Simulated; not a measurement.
Polymorphs of AlPd, each relaxed with DFT-PBEsol with PAW potentials:

A: P2_13
a = b = c = 4.850 Å, α = β = γ = 90.00°

```csv
atom,site,symmetry,x,y,z
Al,4a,.3.,0.8444,0.8444,0.8444
Pd,4a,.3.,0.1475,0.1475,0.1475
```

B: CsCl type (Pm-3m)
a = 3.042 Å, b = 3.042 Å, c = 3.042 Å, α = 90.00°, β = 90.00°, γ = 90.00°

```csv
atom,site,symmetry,x,y,z
Pd,1a,m-3m,0.0000,0.0000,0.0000
Al,1b,m-3m,0.5000,0.5000,0.5000
```

Question: Order them by energy per atom at 0 K (lowest first) at the level PBEsol.

Answer: A (+0 meV/atom), B (+39 meV/atom)

Built on a structure type that need not be the filed one of that space group: B. Standing as an ambient phase not checked: A; B. Perhaps ordered models of mixed-site phases: A. All cells were relaxed under the symmetry of their starts (and spin orders); stability against distortions was not tested throughout. Named crystals with no word on spin ran without spin polarisation. Scalar-relativistic: spin–orbit coupling is off unless named, which matters more the heavier the elements.

Energies hold the estimated change up to a 700 eV cutoff; steps of a few meV lie near the error of the meshes.

Potentials: the earlier of the program's two PAW sets. The files were generated under PBE; for other functionals the program regenerates the frozen cores, and for LDA and PBEsol the local potential too.
